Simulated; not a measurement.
ZnO:
```
CELL_PARAMETERS angstrom
      0.00000     2.13251     2.13251
      2.13251     0.00000     2.13251
      2.13251     2.13251     0.00000
ATOMIC_POSITIONS crystal
  Zn 0.50000 0.50000 0.50000
  O  0.00000 0.00000 0.00000
```

Relaxed with PBEsol. The unnamed program at the PBEsol level (PAW) gives a gap of 0.87 eV.

Question: What gap does HSE06 give on the same cell (PAW)?

Answer: 2.75 eV, 1.87 eV more. The hybrid was solved on a coarser mesh and at special points; the gap given is the minimum over both.

```csv
k,v1 PBEsol,c1 PBEsol,v1 HSE06,c1 HSE06
Γ,-1.44,0.87,-1.24,2.75
X,-2.90,4.19,___,___
L,0.00,5.30,___,___
W,-2.17,6.85,___,___
K,-1.49,6.04,___,___
```

Question: Top valence (v1) and lowest conduction level (c1) in eV from each method's valence maximum (which need not be a listed point): supply the withheld HSE06 values.

Answer: 
- X, v1 HSE06: -2.81
- X, c1 HSE06: 6.45
- K, v1 HSE06: -1.55
- K, c1 HSE06: 8.34
- W, v1 HSE06: -2.28
- W, c1 HSE06: 9.21
- L, v1 HSE06: 0.00
- L, c1 HSE06: 7.29

Cost on shared cores: the PBEsol run (SCF on a 11×11×11 mesh, then bands and DOS) very roughly 6 core-seconds, the HSE06 run (SCF on 8×8×8, then a few points) roughly 50 core-seconds; the tasks are unlike.

Space group Fm-3m (rock salt). This is a known high-pressure phase of the composition, computed here at zero pressure and temperature. The PBEsol relaxation kept the symmetry of its start; its stability against distortions is not shown here.

Potentials: the earlier of the program's two PAW sets. The files were generated under PBE; for other functionals the program regenerates the frozen cores, and for LDA and PBEsol the local potential too.
